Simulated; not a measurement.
A geometry of BaTiO3 away from equilibrium: step 3 of the relaxation of a generated cell, BaTiO3 built in the AFLOW prototype ABC3_hR10_167_a_b_e (as in LiNbO3). All values below come from PBEsol (plane waves to 420 eV, PAW, scalar-relativistic). Γ-centred k-mesh 5×5×5 on the run's cell (coarser than for final values), Fermi–Dirac smearing 0.05 eV. The plane waves were selected for a different cell earlier on the path.

```xyz
10
Lattice="2.7885 1.6100 4.5184 -2.7885 1.6100 4.5184 0.0000 -3.2199 4.5184" Properties=species:S:1:pos:R:3 pbc="T T T"
Ba     0.0000     0.0000     3.3888
Ba     0.0000     0.0000    10.1664
Ti     0.0000     0.0000     0.0000
Ti     0.0000     0.0000     6.7776
O     -0.2706     1.6100     7.9072
O     -1.2590    -1.0393     7.9072
O      1.5296    -0.5707     7.9072
O      0.2706    -1.6100     5.6480
O      1.2590     1.0393     5.6480
O     -1.5296     0.5707     5.6480
```

Problem. Give the Cartesian forces on all atoms (eV/Å).

Solution. 
```
atom     Fx     Fy    Fz
----  -----  -----  ----
Ba1    0.00   0.00  0.00
Ba2    0.00   0.00  0.00
Ti3    0.00   0.00  0.00
Ti4    0.00   0.00  0.00
O5     0.86   0.00  0.00
O6    -0.43   0.75  0.00
O7    -0.43  -0.75  0.00
O8    -0.86   0.00  0.00
O9     0.43  -0.75  0.00
O10    0.43   0.75  0.00
```

The path ends in Pm-3m (No. 221) (cubic perovskite type). No spin polarisation in the result.

The run could not lower the symmetry of its start; a shaken copy of this end point relaxes with PBEsol to R3m (No. 160), 0.004 eV/atom lower.

This is a high-temperature form of BaTiO3; at low temperature it distorts.
